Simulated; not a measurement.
Input file for the program:

Input:
```yaml
crystal:
  lattice:
    - [4.1465731573, 0.0, 0.0]
    - [-2.0732865786, 3.5910376929, 0.0]
    - [0.0, 0.0, 2.6740912624]
  atoms:
    - { symbol: Li, position: [0.3333333333, 0.6666666667, 0.5] }
    - { symbol: Li, position: [0.6666666667, 0.3333333333, 0.5] }
    - { symbol: Pt, position: [0.0, 0.0, 0.0] }
kpoints:
  mp_grid: { grid: [11, 11, 15] }
  band_path:
    path:
      - [[0.0, 0.0, 0.0], [0.5, 0.0, 0.0], [0.3333333333, 0.3333333333, 0.0], [0.0, 0.0, 0.0], [0.0, 0.0, 0.5], [0.5, 0.0, 0.5], [0.3333333333, 0.3333333333, 0.5], [0.0, 0.0, 0.5]]  # Γ-M-K-Γ-A-L-H-A
      - [[0.5, 0.0, 0.5], [0.5, 0.0, 0.0]]  # L-M
      - [[0.3333333333, 0.3333333333, 0.5], [0.3333333333, 0.3333333333, 0.0]]  # H-K
    npoints: 12
hamiltonian:
  xc: r2scan
  pseudopotentials: { kind: paw }
scf:
  n_extra_bands: 8
  convergence: { dr2_threshold: 0.0000000001 }
  occupations: { method: gaussian, width: 0.1 }
checkpoint: { write: metal.run }
output:
  forces: true
  stress: true
  eigenvalues: true
  cutoff_correction: 700 eV
  dos:
    e_range: [-15.0, 12.0]
    de: 0.05
    nscf_kmesh: { grid: [17, 17, 23] }
    projected: { site_lists: { cell: [Li, Pt] } }
```

Output (shortened):

```
Pseudopotential: Li, paw, valence charge 3
Pseudopotential: Pt, paw, valence charge 18
Functional definition: r2SCAN
Crystal: 3 atoms, lattice volume = 39.819 Å³
Basis set: ecut = 500 eV, 987 PW (Γ), exchange–correlation on 128×128×80 points (64 copies of the dense FFT grid, shifted against one another)
Bands: 20, of which v1, the nominal top of the filled ones, is band 12 counted from 1 (11 counted from 0)
Symmetry: 24 space group operations
Space group: P6/mmm (ITA 191), of the structure as read, at distance tolerance 3.4e-5 Å
k-points: 128 of 1815
SCF iter   1: F=—  HF=-12948.686121 eV  |F-HF|=—  |Δ(HF+E_count)|=         —  Δρ=1.44e-2  dr2=1.42e-1  dr2_τ=2.24e-2  ethr=1.77e-3  ⟨swp⟩=5.4  Hψ=11265  notcnv=0  defer=149
preconditioner: auto → none
SCF iter   2: F=—  HF=-12948.721087 eV  |F-HF|=—  |Δ(HF+E_count)|=   3.50e-2  Δρ=4.89e-3  dr2=1.96e-2  dr2_τ=3.21e-3  ethr=5.93e-4  ⟨swp⟩=2.4  Hψ=4703  notcnv=0  defer=249
SCF iter   3: F=—  HF=-12948.721143 eV  |F-HF|=—  |Δ(HF+E_count)|=   5.62e-5  Δρ=2.32e-3  dr2=1.90e-3  dr2_τ=2.44e-4  ethr=8.18e-5  ⟨swp⟩=2.1  Hψ=3639  notcnv=0  defer=249
SCF iter   4: F=—  HF=-12948.721251 eV  |F-HF|=—  |Δ(HF+E_count)|=   1.09e-4  Δρ=6.11e-4  dr2=1.39e-4  dr2_τ=4.19e-6  ethr=7.91e-6  ⟨swp⟩=2.0  Hψ=3650  notcnv=0  defer=249
SCF iter   5: F=—  HF=-12948.721288 eV  |F-HF|=—  |Δ(HF+E_count)|=   3.66e-5  Δρ=1.20e-4  dr2=5.43e-6  dr2_τ=1.67e-7  ethr=5.78e-7  ⟨swp⟩=2.5  Hψ=3533  notcnv=0  defer=249
SCF iter   6: F=—  HF=-12948.721294 eV  |F-HF|=—  |Δ(HF+E_count)|=   5.69e-6  Δρ=1.09e-5  dr2=5.73e-8  dr2_τ=5.57e-9  ethr=2.26e-8  ⟨swp⟩=2.0  Hψ=3087  notcnv=0  defer=249
SCF iter   7: F=—  HF=-12948.721296 eV  |F-HF|=—  |Δ(HF+E_count)|=   2.44e-6  Δρ=2.41e-6  dr2=2.04e-9  dr2_τ=4.18e-10  ethr=2.39e-10  ⟨swp⟩=2.1  Hψ=3467  notcnv=0  defer=249
SCF iter   8: F=—  HF=-12948.721296 eV  |F-HF|=—  |Δ(HF+E_count)|=  8.89e-10  Δρ=6.30e-7  dr2=2.21e-10  dr2_τ=4.02e-11  ethr=8.51e-12  ⟨swp⟩=2.7  Hψ=3728  notcnv=0  defer=249
SCF iter   9: F=-12948.721296 eV  HF=-12948.721296 eV  |F-HF|=5.46e-12  |Δ(HF+E_count)|=  4.37e-11  Δρ=4.15e-8  dr2=6.77e-13  dr2_τ=5.27e-13  ethr=1.00e-12  ⟨swp⟩=8.9  Hψ=9613  notcnv=0
SCF 1 converged in 9 iterations: F = -12948.721296 eV  dr2 = 6.77e-13
NSCF: frozen V_eff on 111 k-points
NSCF: frozen V_eff on 396 k-points
SCF converged after 9 iterations
Free energy (F): -12948.721296 eV
Harris-Foulkes:  -12948.721296 eV  (|F-HF|=5.46e-12)
Internal energy: -12948.717911 eV  (E = F + TS)
E sigma→0 (E₀):  -12948.719604 eV
Entropy (-TS):   -0.003385 eV (-1.128 meV/atom)
Estimated correction to a cutoff of 700 eV: -0.002056 eV
Fermi energy:    10.112927 eV
--- Per-component energies (eV) ---
  E_band       = -499.096602
  E_kinetic    = 685.824914
  E_local      = -2646.307758  (includes V_loc(G=0)·N_el)
  E_nonlocal   = 135.468441
  E_hartree    = 1001.664633
  E_xc         = -272.304256
  E_vxc        = -370.447822  (∫ρ·V_xc dr)
  E_paw        = -9524.241523  (= ΣΔE_a)
  E_vpaw       = -331.382183  (= ΣTr[D̂ρ^β])
  E_aug_tail   = -0.000036  (compensation charges beyond the density's cutoff)
  E_vtau       = 24.418583  (kinetic-family band-sum trace: ∫τ·v_τ [+ j·A + Jᵃ·Aᵃ] dr)
  E_ewald      = -2328.590832
  E_core_change = -0.231494  (= ΣΔE_core)
  E_smearing   = -0.003385  (= −TS)
  E_closure    = 0.000000  (closes the sum)
  Σ components = -12948.721296   (vs F -12948.721296, Δ=0.00e0)
  [band-id]    e_kinetic+e_local+e_nonlocal+2·e_hartree+e_vxc+e_vpaw+e_augmentation_tail+e_vtau = -499.096594   (vs E_band -499.096602, Δ=7.42e-6)
--- Forces (eV/Å), atoms counted from 1 ---
  atom   1  Li     0.00000000     0.00000000     0.00000000
  atom   2  Li     0.00000000     0.00000000     0.00000000
  atom   3  Pt     0.00000000     0.00000000     0.00000000
  max |Σ_I F_I| component: 0.0 eV/Å
--- Stress (GPa, compression-positive) ---
       -0.002045       0.000000       0.000000
        0.000000      -0.002045       0.000000
        0.000000       0.000000       0.000688
  P = ⅓ Tr σ = -0.0011 GPa (-0.011 kbar)
--- Band table (eV; the first three rows and the last of 128) ---
  k-point 0: bands = ["-89.5230", "-43.1287", "-43.1287", "-43.0079", "-37.1314", "-37.0208", "3.2246", "5.6838", "6.7068", "6.7068", "9.4867", "9.4867", "14.3364", "14.3364", "17.4155", "17.4155", "20.2198", "21.4053", "22.6228", "29.3233"]
  k-point 1: bands = ["-89.5220", "-43.1270", "-43.1270", "-43.0255", "-37.1300", "-37.0199", "3.3634", "5.7760", "6.7501", "6.7501", "9.2461", "9.2461", "14.6474", "14.6474", "17.4264", "17.4264", "20.1311", "21.1221", "22.2373", "30.1950"]
  k-point 2: bands = ["-89.5194", "-43.1222", "-43.1222", "-43.0752", "-37.1263", "-37.0171", "3.7496", "6.0672", "6.8751", "6.8751", "8.6751", "8.6751", "15.4339", "15.4339", "17.4558", "17.4558", "19.8883", "19.9709", "21.9609", "30.5151"]
  k-point 127: bands = ["-89.5015", "-43.4025", "-43.0911", "-43.0907", "-37.0561", "-37.0453", "5.9100", "5.9559", "7.6627", "7.9174", "8.7734", "11.2292", "12.1994", "13.3537", "15.7180", "18.6995", "18.7732", "22.3839", "24.7427", "25.4974"]
```

Cost: about 40 core-seconds (a rough figure) on shared cores.

The first step of the workflow began from a Materials Project structure, measured or hypothetical; the Crystallography Open Database files this formula in space group No. 191, but the cells were not matched. Its standing as an ambient phase is unchecked. The cell was relaxed with r²SCAN under the symmetry of its start; its stability against distortions is not shown here. The run is not spin-polarised. Spin–orbit coupling is left out wherever it is not named.

Potentials: the later of the program's two PAW sets.

The program is a plane-wave DFT code.
